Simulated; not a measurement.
One crystal and one scan (energy against volume) at two levels, PBEsol (plane waves to 420 eV, PAW, scalar-relativistic) and PBE (plane waves to 420 eV, PAW, scalar-relativistic), each from its own relaxed cell and on its own mesh. The cell shown is that of PBEsol.

hypothetical PbTe (zinc blende)

```
PbTe
1.0
    0.00000     3.60302     3.60302
    3.60302     0.00000     3.60302
    3.60302     3.60302     0.00000
Te Pb
1 1
Direct
  0.75000   0.75000   0.75000
  0.00000   0.00000   0.00000
```

E(V) scan at fixed shape, V₀ the volume above. Symmetry pins the atoms to their sites.

The energy includes the smearing's −TS. PbTe was placed on the zincblende prototype; in this space group it isn't among the measured cells at hand, so it is a hypothetical phase, unless it forms under other conditions; the measured ambient cells at hand have space group No. 225. PbTe was relaxed with its symmetry unable to fall. Spin-orbit coupling is left out, though Pb and Te are heavy. Percentages come from the unrounded values. Both scans cover V/V₀ from 0.900 to 1.100.

Results of PBEsol:

| Property | Value |
|---|---|
| Lattice constant a (Å) | 7.206 |
| Pressure at the smallest volume (GPa) | 3.6 |
| Energy cost of the largest compression (meV/atom) | 48 |
| Energy cost of the largest expansion (meV/atom) | 34 |
| Bulk modulus B₀ (third-order Birch-Murnaghan fit) (GPa) | 27.3 |
| Pressure for 5 % compression (fit) (GPa) | 1.6 |

Q: What does PBE give for the same quantities?

A: 
```json
[
 {"quantity": "Lattice constant a (Å)", "PBE": "7.335", "PBEsol − PBE": "-0.129 (-1.8 %)"},
 {"quantity": "Pressure at the smallest volume (GPa)", "PBE": "3.2", "PBEsol − PBE": "+0.4 (+11 %)"},
 {"quantity": "Energy cost of the largest compression (meV/atom)", "PBE": "45", "PBEsol − PBE": "+3 (+5 %)"},
 {"quantity": "Energy cost of the largest expansion (meV/atom)", "PBE": "32", "PBEsol − PBE": "+2 (+7 %)"},
 {"quantity": "Bulk modulus B₀ (third-order Birch-Murnaghan fit) (GPa)", "PBE": "24.4", "PBEsol − PBE": "+2.9 (+12 %)"},
 {"quantity": "Pressure for 5 % compression (fit) (GPa)", "PBE": "1.4", "PBEsol − PBE": "+0.2"}
]
```

PBEsol gives the higher value for: pressure at the smallest volume; energy cost of the largest compression; energy cost of the largest expansion; bulk modulus B₀; pressure for 5 % compression. PBEsol gives the lower value for: lattice constant a.

(Under strain, the slope of the energy per volume gives the stress and its curvature an elastic modulus.)
